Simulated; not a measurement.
**Li3Sb, first-principles data**

Li₃Sb:
Space group Fm-3m (No. 225); a = b = c = 6.5496 Å, α = β = γ = 90.00°

| atom | site | symmetry | x | y | z |
|---|---|---|---|---|---|
| Li | 4b | m-3m | 0.5000 | 0.5000 | 0.5000 |
| Li | 8c | -43m | 0.2500 | 0.2500 | 0.2500 |
| Sb | 4a | m-3m | 0.0000 | 0.0000 | 0.0000 |
(The calculation used a cell of 4 atoms; values per cell refer to that cell.)

Space group Fm-3m (No. 225); conventional cell a = 6.550 Å, b = 6.550 Å, c = 6.550 Å, α = 90.00°, β = 90.00°, γ = 90.00°.

Method: PBE in a plane-wave PAW code. Structure relaxed to zero pressure with the same functional. Other levels are named where they apply.

**Cell and energy**

- Volume per atom: 17.56 Å³
- Density: 3.37 g/cm³
- Formation energy from the elements (no fitted shifts): -0.64 eV/atom

**Electronic structure**

* **Band gap**: 0.71 eV (indirect)
* **Valence-band maximum**: on the K–Γ line, 81 % of the way from K
* **Conduction-band minimum**: at X (3 equivalent valleys)
* **Smallest direct gap on the standard path**: 2.29 eV
* **Electron effective mass**: 0.28, 0.28, 0.79 mₑ (principal values)
* **Hole effective mass**: 0.13, 0.36, 3.1 mₑ (principal values)

**Mechanics**

- Bulk modulus (Birch–Murnaghan fit): 32.4 GPa
- Pressure derivative B′: 3.8

The first step of the workflow began from a Materials Project structure, measured or hypothetical; the Crystallography Open Database files this formula in space group No. 225, but the cells were not matched. Its standing as an ambient phase is unchecked. The cell was relaxed with PBE under the symmetry of its start; whether a distortion lowers the energy is not shown. The references are the lowest solids computed at this level, not always the standard phases. Scalar-relativistic: spin–orbit coupling is off unless named, which matters more the heavier the elements.

Potentials: the later of the program's two PAW sets.
